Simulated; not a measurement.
Task: Each is relaxed and computed with PBE in a plane-wave PAW code. Which is the only metal?
A) InP, zinc blende
B) InSb, P3_121 (In on 3a, Sb on 3b)
C) Sb2Se3, La2O3 or Ni2Al3 type
D) Sb2S3, La2O3 or Ni2Al3 type

Result: B, InSb, P3_121 (In on 3a, Sb on 3b). InSb: metal; Sb2S3: gap 0.67 eV (indirect); InP: gap 0.44 eV (direct); Sb2Se3: gap 0.40 eV (indirect). Constructed cells (a structure type filled with these elements, in neither database checked): Sb2S3, La2O3 or Ni2Al3 type; Sb2Se3, La2O3 or Ni2Al3 type. Typed or built starts, not in the databases checked: InSb, P3_121 (In on 3a, Sb on 3b). Not the usual ambient phase: InSb, P3_121 (In on 3a, Sb on 3b); Sb2S3, La2O3 or Ni2Al3 type; Sb2Se3, La2O3 or Ni2Al3 type. All cells were relaxed under the symmetry of their starts (and spin orders); stability against distortions was not tested throughout. Spin–orbit coupling is left out wherever it is not named.

Potentials: the later of the program's two PAW sets.
